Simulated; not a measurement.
Theory: DFT PBE, scalar-relativistic, plane waves, PAW. Settings: cutoff 420 eV, Γ-centred meshes spaced at most about 0.3 Å⁻¹, and about 0.25 Å⁻¹ or finer for metals (2π included), Gaussian smearing. No spin polarisation in the final relaxations.

Temperature and zero-point effects are left out. All come from trial cells, and lower structures may exist.

Question: Order these relaxed structures of Zn2SeS by energy, lowest first, with the energy over the lowest of them.
A.

```
CELL_PARAMETERS angstrom
3.95114 0.00000 0.00000
0.00000 3.95114 0.00000
0.00000 0.00000 5.58807
ATOMIC_POSITIONS crystal
Zn 0.50000 0.00000 0.73700
Zn 0.00000 0.50000 0.26300
Se 0.50000 0.50000 0.00000
S 0.00000 0.00000 0.50000
```

B.

```
CELL_PARAMETERS angstrom
3.29245 0.00000 0.00000
0.00000 3.43462 0.00000
0.00000 0.00000 6.56244
ATOMIC_POSITIONS crystal
Zn 0.00000 0.50000 0.29608
Zn 0.00000 0.50000 0.70392
Se 0.00000 0.00000 0.00000
S 0.50000 0.00000 0.50000
```

C.

```
CELL_PARAMETERS angstrom
6.04559 -3.28776 0.00000
6.04559 3.28776 0.00000
-0.29517 0.00000 3.90801
ATOMIC_POSITIONS crystal
Zn 0.79173 0.29718 0.66729
Zn 0.29718 0.79173 0.66729
Se 0.98184 0.98184 0.01320
S 0.59755 0.59755 0.34601
```

D.

```
CELL_PARAMETERS angstrom
2.94238 -4.92861 0.00000
2.94238 4.92861 0.00000
0.00000 0.00000 8.57988
ATOMIC_POSITIONS crystal
Zn 0.50000 0.50000 0.74359
Zn 0.50000 0.50000 0.25641
Se 0.50000 0.50000 0.00000
S 0.50000 0.50000 0.50000
```

Answer: A (0 meV/atom), C (391 meV/atom), B (640 meV/atom), D (929 meV/atom). Forms: A Se and S ordered on zinc blende sites, P-4m2; C Cm; B Pmmm; D Cmmm. Counting Se or Zn atoms around S (for each partner element, those within 1.25 times its shortest distance or 1.15 times the sum of covalent radii, where it is the nearest in units of that sum or under 1.3; the shortest distance is added where it exceeds 1.18 times the sum of covalent radii): A has S 4; C has S 2; B has S 8 from 2.7 Å; D has S 2.

Weakly bound directions are ill-defined at this level, which has no dispersion term (Cm, Cmmm), and this can change margins and order among such cells. Cells relaxed within their symmetry can be saddle points. Some candidate types were left out of the draw beforehand, so a known form may be missing.

Timing: 4 of the runs behind this (PBE cell relaxation; inputs of 4 atoms) took 22 s to 2.6 min of wall time each, on one thread of Intel Xeon Platinum 8488C (Sapphire Rapids). Launch command: `dft run input.yaml --threads 1 --pin off --max-ram 2560MiB --backend cpu --events-out ev --progress --plain --runs-dir out`. The hosts were shared, so the times are rough. The program was a development build.
